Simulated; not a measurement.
Si₃N₄ in space group P31c (No. 159; Pearson symbol hP28) under volume change, PBEsol in a plane-wave PAW code, shape and atoms relaxed at each volume.

```
V (Å³/atom)  E − E(relaxed) (meV/atom)  P (GPa)  gap on the k-mesh (eV)
-----------  -------------------------  -------  ----------------------
9.575                             68.7    24.67                    4.65
9.891                             29.3    15.48                    4.63
10.207                             7.0     7.27                    4.59
10.522                             0.0     0.00                    4.55
10.838                             6.4    -6.40                    4.49
11.154                            24.7   -12.00                    4.28
11.469                            53.3   -16.89                    4.00
```

Q: What does a third-order Birch–Murnaghan fit give for V₀, B₀ and B′?

A: V₀ = 10.52 Å³/atom, B₀ = 226 GPa, B′ = 3.2.

The first step of the workflow began from a Materials Project structure, measured or hypothetical; the Crystallography Open Database files this formula in space group No. 159, but the cells were not matched. This is the α phase, which is common at ambient conditions, as is the β phase (space group No. 176). The PBEsol relaxation kept the symmetry of its start; whether a distortion lowers the energy is not shown.

Potentials: the earlier of the program's two PAW sets. The files were generated under PBE; for other functionals the program regenerates the frozen cores, and for LDA and PBEsol the local potential too.
